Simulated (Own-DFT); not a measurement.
# How strain changes the stress of 4H SiC, 72 atoms (C36Si36)

These are calculations, not measurements. They come from Own-DFT, an in-house plane-wave density functional program, since retired, whose code no person has reviewed. Each row is one single-point run on a periodic cell that was not relaxed, without spin or spin-orbit coupling.

Settings of every run: PBE; PseudoDojo norm-conserving scalar-relativistic files; cutoff 42 hartree; 4 x 4 x 3 k mesh centred on Gamma; Fermi-Dirac smearing of 0.1 eV.

Known limits: forces on such cells passed a denser k mesh, each cell not checked; stress not checked against mesh or cutoff.

Unstrained cell vectors in Å: (9.248, 0.000, 0.000); (-4.624, 8.009, 0.000); (0.000, 0.000, 10.068). The unstrained cell has measured lattice constants (interpolated for alloys), not those of this functional. That, the random moves and any unrelaxed bonds set the pressure at no strain. Each run strains this cell uniformly, with the atoms carried along. Every atom was also moved at random, by a Gaussian of width 0.05 Å on each axis. Strain is the symmetric tensor, in per cent. Stress is positive in tension, and the pressure is minus a third of its trace.

```
run,e_xx (%),e_yy (%),e_zz (%),e_yz (%),e_xz (%),e_xy (%),s_xx (GPa),s_yy (GPa),s_zz (GPa),s_yz (GPa),s_xz (GPa),s_xy (GPa),P (GPa),E (meV/atom)
1,1.99,-1.48,-0.71,-1.67,0.29,-1.15,4.41,-12.49,-9.71,-5.64,2.06,-3.89,5.93,26.5
2,0.50,-0.19,1.21,0.72,1.46,1.74,-2.84,-5.52,1.80,2.72,4.70,7.06,2.19,20.9
3,0.94,0.26,1.48,-0.45,-0.49,1.54,-0.18,-3.24,4.31,-1.06,-2.08,7.00,-0.30,13.6
4,1.75,0.27,0.32,-1.61,-0.93,-0.47,5.59,-0.46,-5.03,-5.42,-2.43,-2.66,-0.03,9.0
5,0.28,0.74,-0.42,1.46,-0.58,-1.10,-2.79,-0.60,-8.77,5.12,-1.90,-4.86,4.05,14.2
6,-0.34,1.16,0.24,0.55,1.63,-0.50,-4.55,0.86,-3.92,1.54,5.63,-2.06,2.53,0.0
7,-1.75,-1.62,0.02,0.75,1.68,-0.64,-16.10,-17.07,-6.69,1.00,6.08,-3.27,13.29,22.7
8,-1.51,-1.82,-1.55,-1.91,0.37,-1.34,-16.72,-16.78,-18.82,-7.03,2.21,-7.08,17.44,41.1
9,0.19,0.20,1.16,0.76,-1.47,0.87,-4.89,-2.22,0.47,3.11,-5.58,3.70,2.21,21.0
10,1.89,-1.73,1.30,0.34,0.52,-0.34,4.15,-13.68,0.41,1.57,2.05,-1.59,3.04,43.0
11,0.89,-1.01,-0.64,0.96,-1.60,-1.36,-0.64,-10.50,-9.74,3.06,-5.07,-5.00,6.96,21.6
12,1.88,-1.62,0.75,1.78,-1.44,-1.02,3.72,-11.16,-2.00,5.68,-4.95,-3.88,3.15,26.9
13,-1.77,-1.42,-1.72,1.75,1.65,-2.00,-18.11,-15.55,-19.19,5.84,6.38,-8.99,17.61,56.5
14,1.32,-1.71,-1.67,-1.01,-0.19,0.14,-0.72,-12.40,-16.59,-2.63,-0.58,-0.63,9.91,24.0
15,-1.50,-1.52,0.16,1.55,1.16,-1.29,-12.27,-17.12,-7.65,4.35,3.19,-6.06,12.34,43.2
16,-1.58,1.48,-1.54,-0.30,0.33,-1.36,-14.29,-0.04,-15.31,-1.28,-0.30,-5.78,9.88,42.9
17,1.03,-1.55,1.82,-1.31,-0.76,-0.74,?,?,?,?,?,?,?,?
```

E is the free energy for each atom above the lowest run shown.

## Worked fit

Each stress component was fitted by least squares to a constant and the strains of the runs shown, as fractions, with shears doubled. Shear strains stay in the fit of a normal stress only where such slopes are resolved. The slopes, in GPa:

```
stress  at no strain  per e_xx  per e_yy  per e_zz  scatter
  s_xx          -5.3  548 ± 24   84 ± 27   54 ± 31     1.18
  s_yy          -5.3  138 ± 21  573 ± 24   -1 ± 27     1.03
  s_zz          -6.3   46 ± 20   66 ± 22  615 ± 25     0.97
```

Each shear stress against twice its own strain: yz 175 ± 5, xz 177 ± 9, xy 200 ± 12 GPa. These are stiffnesses along x, y and z of the frame in which the cell vectors are given, which need not be the crystal's axes. The atoms are held to the strained lattice; where symmetry lets them move under strain, relaxing them would lower some slopes. The table should be nearly symmetric about its diagonal, and what it lacks of that shows the noise. A ninth of its sum, 236 ± 4 GPa, estimates the bulk modulus near the mean pressure of these runs, 6.9 GPa, so it lies above the value at zero pressure.

## Withheld run

Question: what normal stresses and pressure should run 17 give?

The fit gives s_xx = 0.0, s_yy = -12.8, s_zz = 4.3 and P = 2.8 GPa. The calculation gave -0.36, -12.78, 4.44 and P = 2.90 GPa.
